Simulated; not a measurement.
Property card for O

O:
```xyz
2
Lattice="3.2355 1.8999 0.0000 -3.2355 1.8999 0.0000 -2.8999 0.0000 4.1483" Properties=species:S:1:pos:R:3 pbc="T T T"
O     -3.5113     1.8999     0.5386
O      0.6114     1.8999     3.6097
```
The run started spin-polarised and ended ferromagnetic.

Space group C2/m (No. 12), α-O2; conventional cell a = 6.471 Å, b = 3.800 Å, c = 5.061 Å, α = γ = 90.00°, β = 124.96°.

Method: PBEsol in a plane-wave PAW code. Geometry: relaxed at this level of theory. Other levels are named where they apply.

### Cell and energy

* **Volume per atom**: 25.50 Å³
* **Density**: 1.04 g/cm³

### Electronic structure

- Band gap: 1.84 eV (indirect)
- Valence-band maximum: at Y2 (k = 0.500, 0.500, 0.000)
- Conduction-band minimum: at L2 (k = 0.000, 0.500, 0.500) (2 equivalent valleys)
- Smallest direct gap on the standard path: 1.96 eV

### Magnetism

- Magnetic order = ferromagnetic
- Net moment = 1.00 μB per atom

### Mechanics

Bulk modulus (Birch–Murnaghan fit): 0.5 GPa
Pressure derivative B′: 4.0
Elastic constants (relaxed ions, GPa): C11 = 1.1, C22 = 1.0, C33 = 0.8, C12 = 0.5, C13 = 0.2, C23 = 0.3, C44 = 0.1, C55 = 0.1, C66 = 0.3, C15 = -0.1, C25 = 0.0, C35 = 0.1, C46 = 0.1
Mechanical stability: marginal (the smallest eigenvalue of C is near zero)

Symmetry was held in the PBEsol relaxation. The final state is ferromagnetic, chosen from 5 collinear starts compared on coarse meshes (ties went to the first, and starts can fall back to one state), not a proven ground state: one antiferromagnetic start, in a doubled cell, ended marginally lower in energy. Textbook magnetic order: antiferromagnetic. The substance is a gas or liquid at ambient conditions; this is its low-temperature solid. No Hubbard U is applied. A crystal of weakly bound molecules computed without a dispersion correction: the cell and the soft elastic constants depend strongly on that.

Potentials: the later of the program's two PAW sets.
